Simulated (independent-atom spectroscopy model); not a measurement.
# Electron-excited X-ray lines of Er₂Be₂SiO₇

Material: Er₂Be₂SiO₇, density 6.483 g/cm³ (from a DFT-relaxed cell). Calculated thin-foil intensities (RBEB ionisation, xraylib yields and rates) for an ideal detector. Only a fixed set of main lines is modelled (Kα, Kβ; from Sc Lℓ, Lη, Lα, Lβ1-4,6,15, Lγ1-3; from Gd Mα and Mβ, which are rough), and Siegbahn partners within 80 eV are merged at their weighted mean. Lines under 0.5 % are left out.

Conditions: 200 keV beam, spectrum up to 40 keV.

```tsv
energy (keV)	assignment	relative intensity
0.525	O Kα1,2	100.0
1.405	Er Mα1,2	65.9
1.449	Er Mβ	22.6
1.740	Si Kα1,2	23.9
1.836	Si Kβ1,3	0.66
6.151	Er Lℓ	2.3
6.944	Er Lα1,2	53.9
7.058	Er Lη	0.63
7.745	Er Lβ4	4.5
7.811	Er Lβ1	23.6
7.909	Er Lβ6	0.55
7.939	Er Lβ3	6.1
8.189	Er Lβ2,15	9.1
9.088	Er Lγ1	4.2
9.412	Er Lγ2,3	2.6
```

No peak is listed for Be: its lines are not excited, lie outside the range or fall under the cut.
